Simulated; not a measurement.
An input:

Input:
```yaml
crystal:
  lattice:
    - [3.0775815483, 0.0, 0.0]
    - [-1.5387907742, 2.6652638031, 0.0]
    - [0.0, 0.0, 3.515923508]
  atoms:
    - { symbol: Mg, position: [0.0, 0.0, 0.0] }
    - { symbol: B, position: [0.6666666667, 0.3333333333, 0.5] }
    - { symbol: B, position: [0.3333333333, 0.6666666667, 0.5] }
kpoints:
  mp_grid: { grid: [15, 15, 12] }
basis: { xc_grid: 2 }
hamiltonian:
  xc: pbe
  pseudopotentials: { kind: paw }
scf:
  occupations: { method: gaussian, width: 0.05 }
relax:
  f_tol: 0.01
  max_steps: 60
  cell: { stress_tol: 0.03 }
output: { eigenvalues: true }
```

Question: How many symmetry operations and irreducible k-points will the run report?

Answer: 24 operations, 189 of 2700 k-points.

Question: With a cutoff of 420 eV, how many plane waves at Γ?

Answer: 563.

It took around 28 core-seconds (rough) on shared server cores.

Space group P6/mmm. The cell was relaxed with PBE under the symmetry of its start.

Potentials: the later of the program's two PAW sets.

The program is a plane-wave DFT code.
